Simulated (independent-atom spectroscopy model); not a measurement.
Calculated thin-foil intensities (RBEB ionisation, xraylib yields and rates) for an ideal detector. Only a fixed set of main lines is modelled (Kα, Kβ; from Sc Lℓ, Lη, Lα, Lβ1-4,6,15, Lγ1-3; from Gd Mα and Mβ, which are rough), and Siegbahn partners within 80 eV are merged at their weighted mean. Lines under 0.5 % are left out. Conditions: 200 keV beam, spectrum up to 10 keV.

Q: Every element of the compound shows at least one peak. Which elements are present, and in what ratio?

| energy (keV) | relative intensity |
| --- | --- |
| 0.884 | 5.5 |
| 0.907 | 1.9 |
| 1.012 | 97.0 |
| 1.035 | 37.8 |
| 1.107 | 5.1 |
| 1.204 | 4.5 |
| 1.245 | 1.7 |
| 1.379 | 100.0 |
| 1.419 | 42.8 |
| 1.490 | 5.9 |
| 8.631 | 90.8 |
| 9.572 | 12.4 |

In this model the signal per atom, relative to the largest, is 0.970 for the peak at 1.012, 1.00 for the peak at 1.379.

A: ZnSe. Assignments: 0.884 Zn Lℓ, 0.907 Zn Lη, 1.012 Zn Lα1,2, 1.035 Zn Lβ1, 1.107 Zn Lβ3,4, 1.204 Se Lℓ, 1.245 Se Lη, 1.379 Se Lα1,2, 1.419 Se Lβ1, 1.490 Se Lβ3,4, 8.631 Zn Kα1,2, 9.572 Zn Kβ1,3. Intensity over signal per atom gives Zn 97.0/0.970 ≈ 100, Se 100.0/1.00 ≈ 100, in the ratio 1 : 1.
